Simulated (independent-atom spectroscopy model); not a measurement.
## X-ray reflectivity of Bi₂Se₃ / Al₂O₃

Model calculation of the specular X-ray reflectivity by Parratt recursion with Névot-Croce roughness and Henke factors; no beam divergence or background; θ is the grazing angle of incidence, not 2θ. Photon energy 8047.8 eV; layers from the top.

| layer | density (g/cm³) | thickness (nm) | roughness of its top (nm) |
| --- | --- | --- | --- |
| Bi₂Se₃ | 6.78 | 4.81 | 0.64 |
| Al₂O₃ | 3.95 | substrate | 0.18 |

| θ (°) | log₁₀ R |
| --- | --- |
| 0.1 | -0.02 |
| 0.15 | -0.04 |
| 0.2 | -0.05 |
| 0.25 | -0.08 |
| 0.3 | -0.47 |
| 0.35 | -0.86 |
| 0.4 | -1.11 |
| 0.45 | -1.32 |
| 0.5 | -1.52 |
| 0.55 | -1.72 |
| 0.6 | -1.92 |
| 0.65 | -2.12 |
| 0.7 | -2.33 |
| 0.75 | -2.56 |
| 0.8 | -2.81 |
| 0.85 | -3.07 |
| 0.9 | -3.35 |
| 0.95 | -3.62 |
| 1 | -3.83 |
| 1.05 | -3.93 |
| 1.1 | -3.92 |
| 1.15 | -3.88 |
| 1.2 | -3.85 |
| 1.25 | -3.84 |
| 1.3 | -3.86 |
| 1.35 | -3.90 |
| 1.4 | -3.96 |
| 1.45 | -4.05 |
| 1.5 | -4.16 |
| 1.55 | -4.29 |
| 1.6 | -4.46 |
| 1.65 | -4.66 |
| 1.7 | -4.91 |
| 1.75 | -5.22 |
| 1.8 | -5.66 |
| 1.85 | -6.40 |
| 1.9 | -7.63 |
| 1.95 | -6.30 |
| 2 | -5.86 |
| 2.05 | -5.64 |
| 2.1 | -5.51 |
| 2.15 | -5.45 |
| 2.2 | -5.42 |
| 2.25 | -5.43 |
| 2.3 | -5.47 |
| 2.35 | -5.53 |
| 2.4 | -5.61 |
| 2.45 | -5.70 |
| 2.5 | -5.82 |
| 2.55 | -5.94 |
| 2.6 | -6.07 |
| 2.65 | -6.19 |
| 2.7 | -6.30 |
| 2.75 | -6.37 |
| 2.8 | -6.40 |
| 2.85 | -6.41 |
| 2.9 | -6.40 |
| 2.95 | -6.39 |
| 3 | -6.39 |
| 3.05 | -6.40 |

The reflectivity stays below one half from 0.3° on. Away from its ends the grid shows 2 minima deeper than 0.02 in log₁₀ R, and log₁₀ R is -6.4 at 3.05°.
